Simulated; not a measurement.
LiTaO3:
Space group R3c, hexagonal axes (No. 161); a = 5.1368 Å, b = 5.1368 Å, c = 13.8006 Å, α = 90.00°, β = 90.00°, γ = 120.00°

| atom | site | symmetry | x | y | z |
|---|---|---|---|---|---|
| Li | 6a | 3. | 0.0000 | 0.0000 | 0.2827 |
| Ta | 6a | 3. | 0.0000 | 0.0000 | 0.4997 |
| O | 18b | 1 | 0.0471 | 0.3436 | 0.0686 |
(The calculation used a cell of 10 atoms; values per cell refer to that cell.)

Relaxed with r²SCAN. r²SCAN in a plane-wave PAW code gives a gap of 4.35 eV.

### Question
What gap does HSE06 give on the same cell (PAW)?

### Answer
5.42 eV, 1.07 eV more. The hybrid was solved on a coarser mesh and at special points; its gap is the smallest among all of these.

```
k   v1 r²SCAN  c1 r²SCAN  v1 HSE06  c1 HSE06
--  ---------  ---------  --------  --------
Γ       -0.03       4.35     -0.03      5.42
T       -0.30       5.73         ?         ?
L       -0.25       5.10         ?         ?
F       -0.26       4.41         ?         ?
S0      -0.15       4.52         ?         ?
H0      -0.32       4.88     -0.35      5.97
```

### Question
Top valence (v1) and lowest conduction level (c1) in eV from each method's valence maximum (which need not be a listed point): supply the withheld HSE06 values.

### Answer

- L, v1 HSE06: -0.28
- L, c1 HSE06: 6.22
- F, v1 HSE06: -0.30
- F, c1 HSE06: 5.48
- T, v1 HSE06: -0.33
- T, c1 HSE06: 6.89
- S0, v1 HSE06: -0.18
- S0, c1 HSE06: 5.60

Cost on shared cores: the r²SCAN run (SCF on a 7×7×7 mesh, then bands and DOS) very roughly 3 core-minutes, the HSE06 run (SCF on 4×4×4, then a few points) around 4 core-minutes (rough); the tasks are unlike.

The cell was relaxed with r²SCAN under the symmetry of its start; of distortions, only those at the zone centre were tested. No spin polarisation was allowed. Spin–orbit coupling is left out wherever it is not named.

Potentials: the later of the program's two PAW sets.
